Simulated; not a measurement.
NaCl (rock salt, space group No. 225) at seven volumes, plane-wave PAW HSE06, scaled uniformly. One row is withheld.

```
V (Å³/atom)  P (GPa)  gap on the k-mesh (eV)
-----------  -------  ----------------------
20.539          2.96                    6.87
21.216          1.81                    6.72
21.893          0.84                    6.58
22.570          0.01                    6.45
23.247         -0.68                    6.33
23.924         -1.26                    6.22
24.601             ?                       ?
```

Problem. Fit the shown pressures and predict the withheld one.

Solution. P = (3/2)B₀(x^(7/2) − x^(5/2))[1 + (3/4)(B′ − 4)(x − 1)] with x = (V₀/V)^(2/3). Least squares on the six rows gives V₀ = 22.584 Å³/atom, B₀ = 25.0 GPa, B′ = 4.64. At V = 24.601, x = 0.9446 and P = -1.75 GPa. The run itself gave -1.76 GPa.

Problem. Do the same for the gap.

Solution. A parabola in y = ln(V/V₀) gives E_g = 6.45 + (-4.1)y + (3)y² eV; at y = 0.0855 that is 6.12 eV. The run gave 6.12 eV.

Space group Fm-3m (rock salt). The HSE06 relaxation kept the symmetry of its start.

Potentials: the earlier of the program's two PAW sets. The files were generated under PBE; for other functionals the program regenerates the frozen cores, and for LDA and PBEsol the local potential too.
